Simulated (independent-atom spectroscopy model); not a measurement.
# BaAlH₅: X-ray fluorescence

Material: BaAlH₅, density 3.383 g/cm³ (from a DFT-relaxed cell). Simulated primary fluorescence of a thick homogeneous sample (Sherman equation, xraylib cascade cross sections); no secondary enhancement or detector response. Only a fixed set of main lines is modelled (Kα, Kβ; from Sc Lℓ, Lη, Lα, Lβ1-4,6,15, Lγ1-3; from Gd Mα and Mβ, which are rough), and Siegbahn partners within 80 eV are merged at their weighted mean. Lines under 1 keV or 0.3 % are left out.

Conditions: 40 keV photons, incidence 45°, take-off 45° from the surface.

```
energy (keV)  assignment  relative intensity  depth (μm)
       4.465    Ba Lα1,2                0.96         6.5
       4.827      Ba Lβ1                0.60         7.8
      31.817      Ba Kα2                53.8          77
      32.194      Ba Kα1               100.0          78
      36.353    Ba Kβ1,3                31.6          84
      37.257      Ba Kβ2                 6.8          85
```

The depth is the 1/e sampling depth of each line in this geometry.

No peak is listed for Al, H: its lines are not excited, lie outside the range or fall under the cut.
